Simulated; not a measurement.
Question: Free-standing sheets of RuBr2, 1H MX2-type layer and Hf2CO2, M2XT2 MXene (fcc sites)-type layer are relaxed with DFT-PBE with PAW potentials. Aligned at the vacuum level, what band offsets and what type of junction result?

Answer: RuBr2: VBM -5.45, CBM -5.20 eV; Hf2CO2: VBM -5.34, CBM -4.35 eV. Valence offset 0.11 eV (Hf2CO2 higher), conduction offset 0.85 eV (RuBr2 lower): type II (staggered).

Mismatch of the primitive lattice constants: 3.644 against 3.274 Å, 11.3 %.

Natural alignment of Kohn–Sham levels: no interface dipole, strain or quasiparticle shift.

Spin orders computed, not proven ground states: RuBr2, 1H MX2-type layer ferromagnetic. All cells were relaxed under the symmetry of their starts (and spin orders); stability against distortions was not tested throughout. Rows with no word on spin ran without spin polarisation. Scalar-relativistic: spin–orbit coupling is off unless named, which matters more the heavier the elements. Constructed layers (a layer type filled with these elements): RuBr2, 1H MX2-type layer; Hf2CO2, M2XT2 MXene (fcc sites)-type layer.

Potentials: the later of the program's two PAW sets.

Edges and masses are those of Kohn–Sham bands, whose gap is no quasiparticle gap.
